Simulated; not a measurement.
# Settings compared: LuCdBi2O4

Launch command:

```bash
dft run input.yaml --threads 1 --pin off --max-ram 2560MiB --backend cpu --events-out ev --progress --plain --runs-dir out
```

The input file (plane waves):

```yaml
crystal:
  lattice:
    - [3.695439, 0.0, 0.0]
    - [0.0, 3.695439, 0.0]
    - [0.0, 0.0, 9.110474]
  atoms:
    - { symbol: Bi, position: [0.5, 0.5, 0.7428] }
    - { symbol: Bi, position: [0.5, 0.5, 0.2572] }
    - { symbol: Cd, position: [0.0, 0.0, 0.5] }
    - { symbol: O, position: [0.5, 0.0, 0.86] }
    - { symbol: O, position: [0.0, 0.5, 0.86] }
    - { symbol: O, position: [0.5, 0.0, 0.14] }
    - { symbol: O, position: [0.0, 0.5, 0.14] }
    - { symbol: Lu, position: [0.0, 0.0, 0.0] }
  symmetry: { tolerance: 0.0003 }
kpoints:
  mp_grid: { grid: [5, 5, 2], shift: [0, 0, 0] }
magnetization:
  spin_polarized: false
scf:
  occupations: { method: fermi_dirac }
hamiltonian:
  pseudopotentials: { kind: paw }
  xc: pbe
basis:
  ecutwfc: 420
output:
  forces: true
  stress: true
  eigenvalues: true
relax:
  max_steps: 40
  cell: {}
```

Origin of the cell: a known structure type with other elements, at an estimated volume, so it need not be a known compound.

The smearing width isn't typed, so it takes its default of 0.1 eV.

Output of this run (shortened):

```
SCF iter   1: F=—  HF=-50051.179743 eV  Δρ=3.60e-3  dr2=5.54e-2  defer=12
SCF iter   2: F=—  HF=-50051.170623 eV  Δρ=2.24e-3  dr2=5.55e-3  defer=16
SCF iter   3: F=—  HF=-50051.171450 eV  Δρ=1.63e-3  dr2=3.63e-3  defer=16
SCF iter   4: F=—  HF=-50051.169014 eV  Δρ=7.55e-4  dr2=1.03e-3  defer=15
SCF iter   5: F=—  HF=-50051.168871 eV  Δρ=1.57e-4  dr2=7.38e-5  defer=15
SCF iter   6: F=—  HF=-50051.168784 eV  Δρ=6.17e-5  dr2=4.99e-6  defer=15
SCF iter   7: F=—  HF=-50051.168784 eV  Δρ=1.60e-5  dr2=4.18e-7  defer=15
SCF iter   8: F=-50051.168784 eV  HF=-50051.168784 eV  Δρ=6.30e-6  dr2=3.69e-8
relax step   1: F+E_penalty+E_count = -50051.168784 eV  Δ(F+E_penalty+E_count) = +0.000e0 eV  max|allowed force component| = 3.518e0 eV/Å  Δτ_max = 0.0000 Å  P = +22.539 GPa  Ω = 124.415 Å³ […]
relax step   2: F+E_penalty+E_count = -50052.378534 eV  Δ(F+E_penalty+E_count) = -1.210e0 eV  max|allowed force component| = 5.543e-1 eV/Å  Δτ_max = 0.1079 Å  P = +1.001 GPa  Ω = 139.142 Å³ […]
relax step   3: F+E_penalty+E_count = -50052.387254 eV  Δ(F+E_penalty+E_count) = -8.719e-3 eV  max|allowed force component| = 2.057e-1 eV/Å  Δτ_max = 0.1043 Å  P = -0.345 GPa  Ω = 145.092 Å³ […]
relax step   4: F+E_penalty+E_count = -50052.421882 eV  Δ(F+E_penalty+E_count) = -3.463e-2 eV  max|allowed force component| = 3.732e-2 eV/Å  Δτ_max = 0.0325 Å  P = +0.011 GPa  Ω = 143.356 Å³ […]
relax step   5: F+E_penalty+E_count = -50052.422221 eV  Δ(F+E_penalty+E_count) = -3.391e-4 eV  max|allowed force component| = 1.391e-2 eV/Å  Δτ_max = 0.0034 Å  P = +0.014 GPa  Ω = 143.520 Å³ […]
[… 3 lines left out …]
relax step   9: F+E_penalty+E_count = -50052.529451 eV  Δ(F+E_penalty+E_count) = +1.049e-3 eV  max|allowed force component| = 3.132e-2 eV/Å  Δτ_max = 0.0164 Å  P = +0.073 GPa  Ω = 147.632 Å³ […]
relax step  10: F+E_penalty+E_count = -50052.528679 eV  Δ(F+E_penalty+E_count) = +7.717e-4 eV  max|allowed force component| = 5.831e-3 eV/Å  Δτ_max = 0.0042 Å  P = -0.019 GPa  Ω = 147.976 Å³ […]
relax step  11: F+E_penalty+E_count = -50052.541863 eV  Δ(F+E_penalty+E_count) = -1.318e-2 eV  max|allowed force component| = 6.810e-3 eV/Å  Δτ_max = 0.0000 Å  P = +0.025 GPa  Ω = 147.976 Å³  stress off target by 1.06e-1 GPa […]
relax step  12: F+E_penalty+E_count = -50052.541072 eV  Δ(F+E_penalty+E_count) = +7.917e-4 eV  max|allowed force component| = 7.590e-4 eV/Å  Δτ_max = 0.0081 Å  P = +0.012 GPa  Ω = 148.435 Å³ […]
relax step  13: F+E_penalty+E_count = -50052.542227 eV  Δ(F+E_penalty+E_count) = -1.155e-3 eV  max|allowed force component| = 6.839e-4 eV/Å  Δτ_max = 0.0000 Å  P = +0.014 GPa  Ω = 148.435 Å³  stress off target by 3.49e-2 GPa […]
SCF 13 converged in 7 iterations: F = -50052.542227 eV  dr2 = 3.05e-11
basis re-selected at this cell: Δ(F+E_penalty+E_count) = -1.155e-3 eV, ΔP = +0.002 GPa vs the last step (what re-selecting the basis moved, of the pressure what is left beyond the Pulay corre […]
SCF converged after 7 iterations
Free energy (F): -50052.542227 eV
Harris-Foulkes:  -50052.542227 eV  (|F-HF|=0.00e0)
Internal energy: -50052.446160 eV  (E = F + TS)
E sigma→0 (E₀):  -50052.494194 eV
Entropy (-TS):   -0.096067 eV (-12.008 meV/atom)
Fermi energy:    11.369076 eV
--- Per-component energies (eV) ---
  E_band       = -663.572348
  E_kinetic    = 2225.802563
  E_local      = -16908.630291  (includes V_loc(G=0)·N_el)
  E_nonlocal   = 1928.990166
  E_hartree    = 7069.644690
  E_xc         = -992.974056
  E_vxc        = -1145.296112  (∫ρ·V_xc dr)
  E_paw        = -33416.853843  (= ΣΔE_a)
  E_vpaw       = -903.736723  (= ΣTr[D̂ρ^β])
  E_aug_tail   = 0.009051  (compensation charges beyond the density's cutoff)
  E_ewald      = -9958.434442
  E_smearing   = -0.096067  (= −TS)
  Σ components = -50052.542227   (vs F -50052.542227, Δ=0.00e0)
--- Forces (eV/Å), atoms counted from 1 ---
  atom   1  Bi    -0.000000     0.000000     0.000559
  atom   2  Bi     0.000000     0.000000    -0.000559
  atom   3  Cd     0.000000     0.000000     0.000000
  atom   4  O      0.000000     0.000000    -0.000684
  atom   5  O      0.000000     0.000000    -0.000684
  atom   6  O      0.000000     0.000000     0.000684
  atom   7  O      0.000000     0.000000     0.000684
  atom   8  Lu     0.000000     0.000000     0.000000
  max |Σ_I F_I| component: 0.0 eV/Å
--- Stress (GPa, compression-positive) ---
        0.002929       0.000000       0.000000
        0.000000       0.002929       0.000000
        0.000000       0.000000       0.034878
  P = ⅓ Tr σ = 0.0136 GPa (0.136 kbar)
--- Relaxed structure (10 steps of the walk, 10 accepted, 3 SCFs on fresh bases) ---
  F+E_penalty+E_count = -50052.542227 eV   max|allowed force component| = 6.839e-4 eV/Å   (the final SCF, on the basis selected at the relaxed cell)
  cell:  # Å, volume = 148.4351 Å³
    - [3.865836, 0.0, 0.0]
    - [0.0, 3.865836, 0.0]
    - [0.0, 0.0, 9.932299]
  atoms:
    - { symbol: Bi, position: [0.5, 0.5, 0.746837] }
    - { symbol: Bi, position: [0.5, 0.5, 0.253163] }
    - { symbol: Cd, position: [0.0, 0.0, 0.5] }
    - { symbol: O, position: [0.5, 0.0, 0.863995] }
    - { symbol: O, position: [0.0, 0.5, 0.863995] }
    - { symbol: O, position: [0.5, 0.0, 0.136005] }
    - { symbol: O, position: [0.0, 0.5, 0.136005] }
    - { symbol: Lu, position: [0.0, 0.0, 1.071e-19] }
```

The same input was run again with these changes:

1. `scf.occupations.method` fermi_dirac → methfessel_paxton; `scf.occupations.width` default → 0.05; `scf.n_extra_bands` default → 8
2. `kpoints.mp_grid.shift` [0, 0, 0] → [0.5, 0.5, 0.5]; `scf.mixing.preconditioner` default → local_kerker
3. `basis.ecutwfc` 420 → "350 eV"; `scf.occupations.method` fermi_dirac → cold; `scf.occupations.width` default → 0.005
4. `kpoints.mp_grid.grid` [5, 5, 2] → [1, 1, 1]; `scf.max_iter` default → 75

```
 run                       end  SCF iterations  volume (Å³/atom)  max force component (eV/Å)  moment (μB)  ΔE(σ→0) (meV/atom)
base                 converged              97             18.55                       0.001            –                   0
   1                 converged             126             18.34                       0.000            –                1.19
   2                 converged             115             19.12                       0.003            –                2.18
   3         SCF not converged             445                 –                           –            –                   –
   4  relaxation steps ran out             420                 –                           –            –                   –
```

Energies are compared only where functional, datasets, charge and starting cell are the same.


Caveats of the base run: no moments, though an odd count or open d shells may carry them; no spin-orbit coupling, though heavy elements are present; the k mesh is coarse if the cell is a metal; the relaxation held the start's symmetry, so the end may be a saddle point.

Time of the base run: 43 s of wall time on 1 CPU thread(s) of a shared host, from the program's own first density.
